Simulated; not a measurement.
A starting guess for MoPt:

```xyz
2
Lattice="2.7602 0.0000 0.0000 0.0000 2.7602 0.0000 0.0000 0.0000 3.8255" Properties=species:S:1:pos:R:3 pbc="T T T"
Pt     0.0000     0.0000     0.0000
Mo     1.3801     1.3801     1.9127
```

What pressure does PBE (plane waves, PAW) find here?

18.8 GPa.

Cell and atoms are relaxed under the start's symmetry. What changes?

The volume grows by 5.8 % and the energy changes by -103 meV/atom; space group P4/mmm. Structure at the end of this relaxation, on a 12×12×9 k-mesh:
```xyz
2
Lattice="2.7319 0.0000 0.0000 0.0000 2.7319 0.0000 0.0000 0.0000 4.1306" Properties=species:S:1:pos:R:3 pbc="T T T"
Pt     0.0000     0.0000     0.0000
Mo     1.3659     1.3659     2.0653
```

The start of the workflow was typed in or built on a structure type; neither database checked (COD, Materials Project) lists it. Whether it is the stable phase at ambient conditions was not checked. The PBE relaxation kept the symmetry of its start; its stability against distortions is not shown here. The run is not spin-polarised. Spin–orbit coupling is left out wherever it is not named.

Potentials: the earlier of the program's two PAW sets.
